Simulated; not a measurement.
Unnamed-code input:

Unnamed-code input:
```yaml
crystal:
  lattice:
    - [3.7055967646, 0.0, 0.0]
    - [-1.8527983823, 3.2091409343, 0.0]
    - [0.0, 0.0, 6.3389757609]
  atoms:
    - { symbol: Ga, position: [0.0, 0.0, 0.0] }
    - { symbol: Ga, position: [0.0, 0.0, 0.5] }
    - { symbol: As, position: [0.3333333333, 0.6666666667, 0.25] }
    - { symbol: As, position: [0.6666666667, 0.3333333333, 0.75] }
kpoints:
  mp_grid: { grid: [13, 13, 7] }
  band_path:
    path:
      - [[0.0, 0.0, 0.0], [0.5, 0.0, 0.0], [0.3333333333, 0.3333333333, 0.0], [0.0, 0.0, 0.0], [0.0, 0.0, 0.5], [0.5, 0.0, 0.5], [0.3333333333, 0.3333333333, 0.5], [0.0, 0.0, 0.5]]  # Γ-M-K-Γ-A-L-H-A
      - [[0.5, 0.0, 0.5], [0.5, 0.0, 0.0]]  # L-M
      - [[0.3333333333, 0.3333333333, 0.5], [0.3333333333, 0.3333333333, 0.0]]  # H-K
    npoints: 12
basis: { xc_grid: 2 }
hamiltonian:
  xc: pbesol
  pseudopotentials: { kind: paw }
scf:
  n_extra_bands: 8
  convergence: { dr2_threshold: 0.0000000001 }
  occupations: { method: gaussian, width: 0.05 }
checkpoint: { write: metal.run }
output:
  forces: true
  stress: true
  eigenvalues: true
  cutoff_correction: 700 eV
  dos:
    e_range: [-15.0, 12.0]
    de: 0.05
    nscf_kmesh: { grid: [19, 19, 10] }
    projected: { site_lists: { cell: [As, Ga] } }
```

Output (shortened):

```
Pseudopotentials: kind: paw
Pseudopotential: Ga, paw, valence charge 13
Pseudopotential: As, paw, valence charge 15
Functional definition: PBEsol
Crystal: 4 atoms, lattice volume = 75.382 Å³
Basis set: ecut = 420 eV, 1485 PW (Γ), exchange–correlation on 50×50×90 points (8 copies of the dense FFT grid, shifted against one another)
Bands: 36, of which v1, the nominal top of the filled ones, is band 28 counted from 1 (27 counted from 0)
Symmetry: 24 space group operations
Space group: P63/mmc (ITA 194), of the structure as read, at distance tolerance 4.2e-5 Å
k-points: 84 of 1183
PAW frozen core: Ga, regenerated for the run's functional, and the local potential with it
PAW frozen core: As, regenerated for the run's functional, and the local potential with it
Initial wavefunctions: pseudopotential atomic-orbital guess
Eigensolver: davidson
Functional: x = pbesol(κ = 0.804, μ = 0.12345679012345678), c = pbesol(β = 0.046)
SCF iter   1: F=—  HF=-17112.532647 eV  |F-HF|=—  |Δ(HF+E_count)|=         —  Δρ=4.28e-3  dr2=1.66e-2  ethr=1.77e-3  ⟨swp⟩=5.5  Hψ=11352  notcnv=0  defer=43
all-band conjugate gradients solve this SCF's bands
preconditioner: auto → Kerker (q_TF=auto, 2.596 Å⁻¹)
SCF iter   2: F=—  HF=-17112.526957 eV  |F-HF|=—  |Δ(HF+E_count)|=   5.69e-3  Δρ=2.52e-3  dr2=5.64e-3  ethr=2.96e-5  ⟨swp⟩=2.2  Hψ=6053  notcnv=0  defer=122
SCF iter   3: F=—  HF=-17112.525836 eV  |F-HF|=—  |Δ(HF+E_count)|=   1.12e-3  Δρ=7.44e-4  dr2=6.21e-4  ethr=1.01e-5  ⟨swp⟩=3.0  Hψ=5301  notcnv=0  defer=122
SCF iter   4: F=—  HF=-17112.525686 eV  |F-HF|=—  |Δ(HF+E_count)|=   1.50e-4  Δρ=2.42e-4  dr2=4.97e-5  ethr=1.11e-6  ⟨swp⟩=2.0  Hψ=5155  notcnv=0  defer=122
SCF iter   5: F=—  HF=-17112.525685 eV  |F-HF|=—  |Δ(HF+E_count)|=   1.97e-6  Δρ=2.04e-4  dr2=2.43e-5  ethr=8.87e-8  ⟨swp⟩=2.3  Hψ=4366  notcnv=0  defer=122
SCF iter   6: F=—  HF=-17112.525685 eV  |F-HF|=—  |Δ(HF+E_count)|=   7.53e-7  Δρ=5.88e-5  dr2=3.94e-6  ethr=4.33e-8  ⟨swp⟩=2.0  Hψ=3666  notcnv=0  defer=122
SCF iter   7: F=—  HF=-17112.525686 eV  |F-HF|=—  |Δ(HF+E_count)|=   2.63e-7  Δρ=1.69e-5  dr2=3.79e-7  ethr=7.04e-9  ⟨swp⟩=3.0  Hψ=4326  notcnv=0  defer=122
SCF iter   8: F=—  HF=-17112.525686 eV  |F-HF|=—  |Δ(HF+E_count)|=   5.14e-9  Δρ=3.38e-6  dr2=1.14e-8  ethr=6.77e-10  ⟨swp⟩=3.0  Hψ=4374  notcnv=0  defer=122
SCF iter  10: F=-17112.525686 eV  HF=-17112.525686 eV  |F-HF|=2.55e-11  |Δ(HF+E_count)|=  7.28e-12  Δρ=1.97e-7  dr2=4.12e-11  ethr=1.00e-12  ⟨swp⟩=8.4  Hψ=13272  notcnv=0
SCF 1 converged in 10 iterations: F = -17112.525686 eV  dr2 = 4.12e-11
NSCF: frozen V_eff on 111 k-points
NSCF: frozen V_eff on 240 k-points
SCF converged after 10 iterations
Free energy (F): -17112.525686 eV
Harris-Foulkes:  -17112.525686 eV  (|F-HF|=2.55e-11)
Internal energy: -17112.523938 eV  (E = F + TS)
E sigma→0 (E₀):  -17112.524812 eV
Entropy (-TS):   -0.001747 eV (-0.437 meV/atom)
Estimated correction to a cutoff of 700 eV: -0.004803 eV
Fermi energy:    10.578793 eV
--- Per-component energies (eV) ---
  E_band       = -495.542088
  E_kinetic    = 438.120749
  E_local      = -6731.804418  (includes V_loc(G=0)·N_el)
  E_nonlocal   = -485.902437
  E_hartree    = 3458.661490
  E_xc         = -295.397954
  E_vxc        = -275.855121  (∫ρ·V_xc dr)
  E_paw        = -7483.182521  (= ΣΔE_a)
  E_vpaw       = -357.423690  (= ΣTr[D̂ρ^β])
  E_aug_tail   = -0.000232  (compensation charges beyond the density's cutoff)
  E_ewald      = -6016.677429
  E_core_change = 3.658813  (= ΣΔE_core)
  E_smearing   = -0.001747  (= −TS)
  E_closure    = 0.000000  (closes the sum)
  Σ components = -17112.525686   (vs F -17112.525686, Δ=0.00e0)
  [band-id]    e_kinetic+e_local+e_nonlocal+2·e_hartree+e_vxc+e_vpaw+e_augmentation_tail = -495.542168   (vs E_band -495.542088, Δ=-8.03e-5)
--- Forces (eV/Å), atoms counted from 1 ---
  atom   1  Ga     0.00000000     0.00000000     0.00000000
  atom   2  Ga     0.00000000     0.00000000     0.00000000
  atom   3  As     0.00000000     0.00000000     0.00000000
  atom   4  As     0.00000000     0.00000000     0.00000000
  max |Σ_I F_I| component: 2.31e-18 eV/Å
--- Stress (GPa, compression-positive) ---
       -0.009976       0.000000       0.000000
        0.000000      -0.009976       0.000000
        0.000000       0.000000      -0.009435
  P = ⅓ Tr σ = -0.0098 GPa (-0.098 kbar)
  The stress holds the Pulay correction. Without it, at fixed plane waves, as pw.x and ABINIT print it: P = -0.0475 GPa
  The stress includes an estimate of the error left by incomplete SCF convergence (largest component 0.0000 GPa).
--- Band table (eV; the first three rows and the last of 84) ---
  k-point 0: bands = ["-24.8083", "-24.8083", "-24.8083", "-24.8083", "-24.8052", "-24.8052", "-24.8033", "-24.8033", "-24.7991", "-24.7980", "-4.2536", "-4.2243", "-4.2243", "-4.1673", "-4.1673", "-4.1571", "-4.1571", "-4.1207", "-4.1207", "-4.1128", "-2.8422", "-0.6185", "2.6326", "10.3174", "10.3716", "10.5868", "10.5868", "11.0993", "11.0993", "13.3346", "15.7519", "15.7519", "15.8839", "15.8839", "16.7044", "16.8780"]
  k-point 1: bands = ["-24.8083", "-24.8083", "-24.8083", "-24.8083", "-24.8051", "-24.8051", "-24.8034", "-24.8034", "-24.7990", "-24.7981", "-4.2457", "-4.2210", "-4.2210", "-4.1695", "-4.1695", "-4.1558", "-4.1558", "-4.1232", "-4.1232", "-4.1192", "-2.7769", "-0.8424", "2.9864", "9.0512", "10.6203", "10.6203", "11.0857", "11.0857", "11.4215", "13.3144", "15.6474", "15.6474", "15.7223", "15.7223", "16.7679", "16.8139"]
  k-point 2: bands = ["-24.8083", "-24.8083", "-24.8083", "-24.8083", "-24.8048", "-24.8048", "-24.8036", "-24.8036", "-24.7989", "-24.7982", "-4.2243", "-4.2120", "-4.2120", "-4.1760", "-4.1760", "-4.1520", "-4.1520", "-4.1373", "-4.1298", "-4.1298", "-2.5817", "-1.3230", "3.8535", "7.6653", "10.7116", "10.7116", "11.0395", "11.0395", "12.2054", "13.2347", "15.4319", "15.4319", "15.4367", "15.4367", "16.5986", "16.8713"]
  k-point 83: bands = ["-24.8068", "-24.8067", "-24.8059", "-24.8059", "-24.8057", "-24.8054", "-24.8053", "-24.8049", "-24.7963", "-24.7963", "-4.2923", "-4.2813", "-4.2103", "-4.2041", "-4.1681", "-4.1443", "-4.1401", "-4.1329", "-4.1309", "-4.1260", "0.3585", "0.4435", "3.5645", "4.0491", "5.8853", "5.9418", "9.7414", "10.2451", "10.7396", "11.9560", "13.1443", "13.3642", "17.5730", "17.8743", "19.2314", "19.7211"]
  band table: 36 of 36 bands, residual norms ≤ 1.0e-3 eV
```

Cost: about 40 core-seconds (a rough figure) on shared cores.

Space group P6_3/mmc (NiAs type). The start of the workflow was typed in or built on a structure type; neither database checked (COD, Materials Project) lists it. It is not the phase usual at ambient conditions (space group No. 216). Symmetry was held in the PBEsol relaxation; of distortions, only those at the zone centre were tested. Spin–orbit coupling is left out wherever it is not named.

Potentials: the later of the program's two PAW sets.

The unnamed code is a plane-wave DFT program.
